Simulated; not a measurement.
MgO in space group Pm-3n (No. 223; Mg on 6c, O on 6d) at seven volumes, plane-wave PAW r²SCAN, scaled uniformly. One row is withheld.

```json
[
 {"V (Å³/atom)": "13.142", "P (GPa)": "11.61", "gap on the k-mesh (eV)": "3.59"},
 {"V (Å³/atom)": "13.575", "P (GPa)": "?", "gap on the k-mesh (eV)": "?"},
 {"V (Å³/atom)": "14.008", "P (GPa)": "3.31", "gap on the k-mesh (eV)": "3.46"},
 {"V (Å³/atom)": "14.442", "P (GPa)": "0.01", "gap on the k-mesh (eV)": "3.40"},
 {"V (Å³/atom)": "14.875", "P (GPa)": "-2.83", "gap on the k-mesh (eV)": "3.33"},
 {"V (Å³/atom)": "15.308", "P (GPa)": "-5.27", "gap on the k-mesh (eV)": "3.26"},
 {"V (Å³/atom)": "15.741", "P (GPa)": "-7.38", "gap on the k-mesh (eV)": "3.20"}
]
```

**Question.** Fit the shown pressures and predict the withheld one.

**Answer.** P = (3/2)B₀(x^(7/2) − x^(5/2))[1 + (3/4)(B′ − 4)(x − 1)] with x = (V₀/V)^(2/3). Least squares on the six rows gives V₀ = 14.443 Å³/atom, B₀ = 102 GPa, B′ = 3.99. At V = 13.575, x = 1.0422 and P = 7.15 GPa. The run itself gave 7.14 GPa.

**Question.** Do the same for the gap.

**Answer.** A parabola in y = ln(V/V₀) gives E_g = 3.40 + (-2.2)y + (-1)y² eV; at y = -0.0620 that is 3.53 eV. The run gave 3.53 eV.

The first step of the workflow began from a Materials Project structure, measured or hypothetical; the Crystallography Open Database copy checked does not list it. It is not the phase usual at ambient conditions (space group No. 225). Symmetry was held in the r²SCAN relaxation; of distortions, only those at the zone centre were tested.

Potentials: the later of the program's two PAW sets.
